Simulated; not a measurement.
The (100) face of several crystals of one structure type (space group Fm-3m (No. 225)), computed alike. One member, relaxed:

```xyz
2
Lattice="0.0000 2.8196 2.8196 2.8196 0.0000 2.8196 2.8196 2.8196 0.0000" Properties=species:S:1:pos:R:3 pbc="T T T"
Ac    2.8196    2.8196    2.8196
C     0.0000    0.0000    0.0000
```

Computed with DFT PBE, scalar-relativistic, plane waves, PAW. Cutoff 600 eV, Γ-centred meshes, Gaussian smearing of 0.10 eV, no spin polarisation.

Each bulk is relaxed, then a slab of about 10 Å is cut and relaxed with a dipole correction; γ is the mean of the two faces.

```
   surface  cell lengths (Å)  planes  outer planes  area (Å²)
 AcC (100)             5.639       4           AcC      15.90
 AcS (100)             6.091       4           AcS      18.55
AcSe (100)             6.315       4          AcSe      19.94
```

Task: What surface energies and relaxations result?

Result: 
| surface | γ (J/m²) | γ·A (eV a cell) | top spacing (%) |
| --- | --- | --- | --- |
| AcC (100) | 0.48 | 0.48 | -5.7 |
| AcS (100) | 0.57 | 0.65 | -0.7 |
| AcSe (100) | 0.48 | 0.60 | -0.1 |

Slabs that rebuild by over 0.8 Å, distort in their middle or lose their symmetry through the k mesh, and polar cuts of insulators, are left out. Of the terminations computed for a plane the cheapest is shown.

The slabs are thin, so differences under about 0.05 J/m² or 0.1 eV aren't settled. Spin-orbit coupling is left out, which matters for the bands of heavy elements. The rocksalt structure is a prototype's; whether AcC takes it wasn't checked. The rocksalt structure is a prototype's; whether AcS takes it wasn't checked. The rocksalt structure is a prototype's; whether AcSe takes it wasn't checked. The electron density reaches far into the vacuum, where a semilocal potential decays too fast, so work functions are less certain.

Wall times, where recorded: PBE single point (10 runs, 2 to 8 atoms), 1.2 s to 2.1 min each; PBE relaxation (3 runs, 8 atoms), 4.1 to 7.9 min each. They ran on 2 threads of various Arm Neoverse processors. Launch command of the longest: `dft run input.yaml --threads 2 --pin off --max-ram 5632MiB --backend cpu --events-out ev --progress --plain --runs-dir out`. Each time covers all that its run computed. The hosts were shared, and the program was a development build.
